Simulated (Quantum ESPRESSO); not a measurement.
Field gradients of Ba$_{2}$CaMoO$_{6}$ from a PBE PAW density (pw.x of a modified build of Quantum ESPRESSO, JTH datasets) with the all-electron reconstruction of Petrilli and co-workers. The input of pw.x:

```
&CONTROL
  calculation = 'scf'
  prefix = 'x'
  pseudo_dir = './pseudo'
  outdir = './out'
  tprnfor = .true.
/
&SYSTEM
  ibrav = 0
  nat = 10
  ntyp = 4
  ecutwfc = 45
  ecutrho = 180
  occupations = 'fixed'
  nbnd = 44
/
&ELECTRONS
  conv_thr = 1e-11
/
ATOMIC_SPECIES
Ba 137.327 Ba.GGA_PBE-JTH.UPF
Ca 40.078 Ca.GGA_PBE-JTH.UPF
Mo 95.950 Mo.GGA_PBE-JTH.UPF
O 15.999 O.GGA_PBE-JTH.UPF
CELL_PARAMETERS angstrom
    0.000000000000     4.190056000000     4.190056000000
    4.190056000000     0.000000000000     4.190056000000
    4.190056000000     4.190056000000     0.000000000000
ATOMIC_POSITIONS crystal
Ba     0.250000000000     0.250000000000     0.250000000000
Ba     0.750000000000     0.750000000000     0.750000000000
Ca     0.000000000000     0.000000000000     0.000000000000
Mo     0.500000000000     0.500000000000     0.500000000000
O      0.729752304900     0.270247695100     0.270247695100
O      0.270247695100     0.729752304900     0.270247695100
O      0.270247695100     0.729752304900     0.729752304900
O      0.729752304900     0.270247695100     0.729752304900
O      0.270247695100     0.270247695100     0.729752304900
O      0.729752304900     0.729752304900     0.270247695100
K_POINTS automatic
5 5 5 0 0 0
```
The cell was made here from an entry of the Crystallography Open Database (unchecked): atoms relaxed with PBE in the measured cell (PBE without dispersion, pw.x of Quantum ESPRESSO, symmetry kept).  Stability against distortions was not tested. The run has no spin polarisation.

Vzz is the sum of three terms, each taken along its main axis: the smooth valence density, the ions (nucleus and frozen core) with the augmentation charges of all other spheres, and the all-electron minus smooth density in the atom's own sphere. The split hangs on the datasets.  Cores are frozen. Against all-electron runs on small test molecules, this scheme's |Vzz| missed by −2 to +6 % on O.

```tsv
site	smooth valence density	ions and other spheres	own sphere	Vzz (a.u.)
O (atoms 5, 6, 7, 8, 9, 10)	-0.472	0.468	___	___
```

### Question
Fill in the missing entries.

### Answer

- O (atoms 5, 6, 7, 8, 9, 10), own sphere: -0.080
- O (atoms 5, 6, 7, 8, 9, 10), Vzz (a.u.): -0.084
